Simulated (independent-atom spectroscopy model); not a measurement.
Model calculation of the refractive index n = 1 − δ + i β from Henke atomic scattering factors, independent atoms; the tables cover 30 eV to 30 keV.

The intended calculation: Zr₅Sb₃Ru, density 7.864 g/cm³, photon energy 5414.7 eV.

Question: This was typed. What does the program do?

```yaml
formula: Zr5Sb3Ru
density: -7.864   # g/cm3
photon_energy: 5414.7   # eV
```

Answer: It refuses the input: density must be positive. The density has a minus sign. The sound input gives δ = 4.702e-05 and β = 7.392e-06.
